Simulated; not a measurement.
Q: LaSi₂Ni₂ in space group I4/mmm (No. 139; La on 2a, Si on 4e, Ni on 4d) is relaxed with the unnamed program at the PBE level (PAW). What lattice parameters of the conventional cell result?

A: a = 4.120 Å, c = 9.689 Å.

Q: Give the free coordinates with the occupied sites.

A: In one choice of origin and axes:

```tsv
atom	site	symmetry	x	y	z
La	2a	4/mmm	0.0000	0.0000	0.0000
Si	4e	4mm	0.0000	0.0000	0.3670
Ni	4d	-4m2	0.0000	0.5000	0.2500
```

Q: Is it a metal or does it have a gap at this level?

A: No gap at this level.

The workflow started from a Materials Project entry (that database holds measured and hypothetical structures alike); the Crystallography Open Database files this formula in space group No. 139, but the cells were not matched. Its standing as an ambient phase is unchecked. Symmetry was held in the PBE relaxation; whether a distortion lowers the energy is not shown. No spin polarisation was allowed. Scalar-relativistic: spin–orbit coupling is off unless named, which matters more the heavier the elements.

Potentials: the earlier of the program's two PAW sets.
